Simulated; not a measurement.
**Question.** Bi$_{2}$TeSe$_{2}$ in space group R-3m (No. 166; Bi on 6c, Te on 3a, Se on 6c) is relaxed with PBE (plane waves, PAW). What lattice parameters of the conventional cell result?

**Answer.** a = 4.282 Å, c = 31.557 Å.

**Question.** Give the free coordinates with the occupied sites.

**Answer.** In one choice of origin and axes:

```json
[
 {"atom": "Bi", "site": "6c", "symmetry": "3m", "x": "0.0000", "y": "0.0000", "z": "0.4011"},
 {"atom": "Te", "site": "3a", "symmetry": "-3m", "x": "0.0000", "y": "0.0000", "z": "0.0000"},
 {"atom": "Se", "site": "6c", "symmetry": "3m", "x": "0.0000", "y": "0.0000", "z": "0.2178"}
]
```

**Question.** Is it a metal or does it have a gap at this level?

**Answer.** A gap of 0.90 eV, indirect.

The first step of the workflow began from a Materials Project structure, measured or hypothetical; the Crystallography Open Database files this formula in space group No. 166, but the cells were not matched. Whether it is the stable phase at ambient conditions was not checked. Symmetry was held in the PBE relaxation; its stability against distortions is not shown here. A crystal of weakly bound layers computed without a dispersion correction: the cell and the soft elastic constants depend strongly on that. Spin–orbit coupling is left out wherever it is not named.

Potentials: the later of the program's two PAW sets.
